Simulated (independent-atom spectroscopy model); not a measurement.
X-ray reflectivity of SnO₂ / GaP / Al₂O₃ / SrTiO₃

Calculated: specular X-ray reflectivity by Parratt recursion with Névot-Croce roughness and Henke factors; no beam divergence or background; θ is the grazing angle of incidence, not 2θ. Photon energy 6930.3 eV; layers from the top.

| layer | density (g/cm³) | thickness (nm) | roughness of its top (nm) |
| --- | --- | --- | --- |
| SnO₂ | 6.79 | 3.77 | 0.8 |
| GaP | 4.09 | 26.2 | 0.84 |
| Al₂O₃ | 3.76 | 3.46 | 0.23 |
| SrTiO₃ | 5.12 | substrate | 0.33 |

(θ (°), log₁₀ R): (0.080, -0.02), (0.110, -0.03), (0.140, -0.04), (0.170, -0.05), (0.200, -0.06), (0.230, -0.07), (0.260, -0.09), (0.290, -0.11), (0.320, -0.19), (0.350, -0.48), (0.380, -0.73), (0.410, -1.00), (0.440, -0.86), (0.470, -1.09), (0.500, -1.39), (0.530, -1.34), (0.560, -1.31), (0.590, -1.48), (0.620, -1.73), (0.650, -1.77), (0.680, -1.72), (0.710, -1.80), (0.740, -2.01), (0.770, -2.20), (0.800, -2.19), (0.830, -2.17), (0.860, -2.28), (0.890, -2.52), (0.920, -2.69), (0.950, -2.67), (0.980, -2.66), (1.010, -2.80), (1.040, -3.08), (1.070, -3.27), (1.100, -3.20), (1.130, -3.18), (1.160, -3.37), (1.190, -3.75), (1.220, -3.95), (1.250, -3.76)

The reflectivity stays below one half from 0.35° on. Away from its ends the grid shows 7 minima deeper than 0.02 in log₁₀ R, and log₁₀ R is -3.8 at 1.25°.
